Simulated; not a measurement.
Input and command of a calculation (plane waves; scalar-relativistic PAW potentials unless the input names others):

```yaml
crystal:
  lattice:
    - [3.2215788224, 0.0, 0.0]
    - [0.0, 3.2215788224, 0.0]
    - [0.0, 0.0, 28.0697977403]
  atoms:
    - { symbol: In, position: [0.5, 0.5, 0.2702419026] }
    - { symbol: Sc, position: [0.0, 0.0, 0.3445396155], spin: 0.32 }
    - { symbol: In, position: [0.5, 0.5, 0.4227934971] }
    - { symbol: Sc, position: [0.0, 0.0, 0.5000000009], spin: 0.32 }
    - { symbol: In, position: [0.5, 0.5, 0.5772065031] }
    - { symbol: Sc, position: [0.0, 0.0, 0.6554603848], spin: 0.32 }
    - { symbol: In, position: [0.5, 0.5, 0.7297580959] }
basis:
  ecutwfc: 420
kpoints:
  mp_gri: { grid: [11, 11, 1] }
hamiltonian:
  xc: pbe
scf:
  occupations: { method: gaussian, width: 0.1 }
  max_iter: 50
output:
  forces: true
  eigenvalues: true
magnetization:
  spin_polarized: true
efield:
  axis: 3
  dipole_correction: true
  ramp_width: 0.04
```

```bash
dft run input.yaml --threads 1 --pin off --max-ram 3072MiB --backend cpu --events-out ev --progress --plain --runs-dir out
```

Q: Will this input run?

A: The program refuses it, because of a misspelt key (the key kpoints.mp_grid typed as mp_gri). With the key spelt rightly it is accepted.

Abridged log:
```
Error: YAML parse error: error: line 17 column 3: unknown field `mp_gri`, expected one of mp_grid, list, band_path, initial_grid, further_shifts
  --> <input>:17:3
   |
15 |   ecutwfc: 420
16 | kpoints:
17 |   mp_gri: { grid: [11, 11, 1] }
   |   ^ unknown field `mp_gri`, expected one of mp_grid, list, band_path, initial_grid, further_shifts
18 | hamiltonian:
19 |   xc: pbe
   |
```